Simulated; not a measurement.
Relaxed-ion elastic tensor of HfSO in space group P2_13 (No. 198; Hf on 4a, S on 4a, O on 4a) in GPa (Voigt order), the unnamed program at the PBEsol level (PAW); density 8.36 g/cm³, 15.00 Å³ per atom.

```
     1    2    3     4     5     6
-  ---  ---  ---  ----  ----  ----
1  228  112  112   0.0   0.0   0.0
2  112  228  112   0.0   0.0   0.0
3  112  112  228   0.0   0.0   0.0
4  0.0  0.0  0.0  62.1   0.0   0.0
5  0.0  0.0  0.0   0.0  62.1   0.0
6  0.0  0.0  0.0   0.0   0.0  62.1
```

### Question
Is the crystal mechanically stable?

### Answer
Yes: the smallest eigenvalue of C is 62.1 GPa.

### Question
Work out the Voigt, Reuss and Hill averages.

### Answer
K_V = 150, K_R = 150, K_H = 150; G_V = 60.5, G_R = 60.4, G_H = 60.4 GPa.

### Question
Give Young's modulus, Poisson's ratio, Pugh's ratio and the universal anisotropy index.

### Answer
E = 9KG/(3K + G) = 160 GPa; ν = 0.32; K/G = 2.49 (ductile by the Pugh limit of 1.75); A_U = 5G_V/G_R + K_V/K_R − 6 = 0.01.

### Question
Estimate the sound speeds and the Debye temperature.

### Answer
v_l = √((K + 4G/3)/ρ) = 5260 m/s, v_t = √(G/ρ) = 2690 m/s, mean 3010 m/s; Θ = (h/k)(3n/4πV)^(1/3) v_m = 364 K.

### Question
Give the Zener ratio and Young's modulus along [100], [110] and [111].

### Answer
A = 2C44/(C11 − C12) = 1.07; 1/E = S11 − 2(S11 − S12 − S44/2)Γ with Γ = 0, 1/4, 1/3 gives 154, 161, 164 GPa.

The first step of the workflow began from a Materials Project structure, measured or hypothetical; the Crystallography Open Database copy checked does not list it. Its standing as an ambient phase is unchecked. Symmetry was held in the PBEsol relaxation; its stability against distortions is not shown here. The run is not spin-polarised. Spin–orbit coupling is left out wherever it is not named.

Potentials: the earlier of the program's two PAW sets. The files were generated under PBE; for other functionals the program regenerates the frozen cores, and for LDA and PBEsol the local potential too.
